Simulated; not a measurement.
# ZrO2: energy along a strain

ZrO2, I4_1/amd, a = 3.971 Å, c = 10.580 Å. This isn't the usual stable structure of the compound. The program: LDA, PAW, 420 eV, Γ-centred 8×8×8 mesh on 6 atoms, Gaussian smearing 0.05 eV; no spin polarisation. Cell vectors (Å): -1.985 1.985 5.290; 1.985 -1.985 5.290; 1.985 1.985 -5.290. The cell is strained by x per cent times the pattern (0 1 0 0 0 0) in the order xx yy zz yz xz xy (engineering shears), with fractional coordinates held. y is the free energy over the start, V0 = 13.901 Å³/atom. Points with a strain past 8.5 % were computed too (4) and aren't used here.

```tsv
x (%)	y (meV/atom)
-7.50	?
-3.75	30.66
0.00	0.00
3.75	24.19
7.50	86.13
```

Question: Fit y = c2 x² + c3 x³ to the other rows, get the stiffness along the pattern, and predict the missing energy.

Answer: Least squares on the rows shown. y = 1.9582 x² − 0.057072 x³. The clamped-ion stiffness p·C·p = 2 × 19.58 eV × 160.2 / 13.901 Å³ = 451 GPa, which is C22 in these axes. At x = -7.50 the fit asked for gives 134.23 meV/atom. The run gave 138.72 meV/atom, so the fit is 4.49 meV/atom too low, 3.2 % of the span of the series, against an rms of 0.21 meV/atom on the fitted rows. The row lies outside the fitted range. With a term in x⁴ added, a fit to the same known rows (none to spare) predicts 137.89 meV/atom, so most of the miss is curvature that the known rows already hold.

Run times: 9 of the runs behind this (LDA single point; inputs of 6 atoms) took 6.5 to 30 s of wall time each (median 26 s), on 1 to 2 threads of Intel Xeon Platinum 8375C (Ice Lake) or Intel Xeon at 2.5 GHz (Skylake/Cascade Lake). Launch command of the longest: `dft run input.yaml --threads 1 --pin off --max-ram 2560MiB --backend cpu --events-out ev --progress --plain --runs-dir out`. The hosts were shared, and the program was a development build.
